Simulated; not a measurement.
**From formation energies to a reaction energy: Mg2B3**

Level of theory: DFT PBE, scalar-relativistic, plane waves, PAW. Settings: cutoff 420 eV, Γ-centred meshes spaced at most about 0.3 Å⁻¹, and about 0.25 Å⁻¹ or finer for metals (2π included), Gaussian smearing. No spin polarisation.

Formation energies are uncorrected and refer to the elements' standard structures at the same level.

These are static total energies at zero pressure.

A trial structure of Mg2B3 (reached from: a relaxed cell, shaken at random and relaxed again; relaxed: space group R-3m (No. 166), a = 3.461 Å, c = 18.342 Å) has a formation energy of 0.188 eV/atom. It holds B–B nets (shortest 1.73 Å). At its composition the lowest mixture among the elements and 3 reference phases computed alike (others may be missing) consists of these:

| phase | source | ΔE_f (eV/atom) |
| --- | --- | --- |
| Mg (solid) | element | -0.002 |
| MgB2 (P6/mmm) | Materials Project | -0.131 |

The lowest database cell of Mg (-0.002) lies slightly below the reference, hence the non-zero entry.

Question: Write the balanced decomposition and find its energy per atom, per formula unit and per mole of formula units.

Answer: Balancing Mg and B gives 2 Mg2B3 → Mg + 3 MgB2. The left side holds 10 atoms, and the products take 1/10 (Mg) and 9/10 (MgB2) of them. The mixture therefore lies at 1/10 × (-0.002) + 9/10 × (-0.131) = -0.118 eV/atom. The reaction energy is -0.118 − (0.188) = -0.306 eV/atom. Times 5 atoms that is -1.530 eV per Mg2B3, and times 96.485 it is -148 kJ per mole of Mg2B3. Decomposition is downhill, so the trial structure is unstable against this mixture.
